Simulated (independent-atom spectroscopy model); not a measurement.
Calculated: angle-resolved photoelectron peak ratio of a uniform film on a substrate, with effective attenuation lengths from TPP-2M inelastic mean free paths (nominal band gaps) corrected for elastic scattering by the single-scattering albedo, Dirac-Hartree-Slater cross sections, magic-angle geometry in the dipole approximation. Angles are from the surface normal. Film Ir (20.71 g/cm³) on GaN (6.15 g/cm³), photon energy 1253.6 eV, peaks Ir 4d5/2 (film) and Ga 3p3/2 (substrate).

Attenuation lengths: 0.896 nm for the film peak in the film, 1.03 nm for the substrate peak in the film and 1.76 nm in the substrate.

Question: The model is R = R∞·[1 − exp(−d/(L_f cos θ))]/exp(−d/(L_s cos θ)), with L_f and L_s the lengths of the film and substrate peaks in the film, and R∞ = 3.459 the ratio of the two bulk signals. How thick is the film?

```
emission angle (°)  film/substrate ratio
                 0                  9.35
                10                  9.60
                20                  10.4
                30                  12.1
                40                  15.3
                45                  18.0
                50                  22.0
                55                  28.7
```

Answer: d = 1.3 nm. At normal emission 1 − exp(−d/L_f) = 0.766 and exp(−d/L_s) = 0.283, which gives R ≈ 9.35.
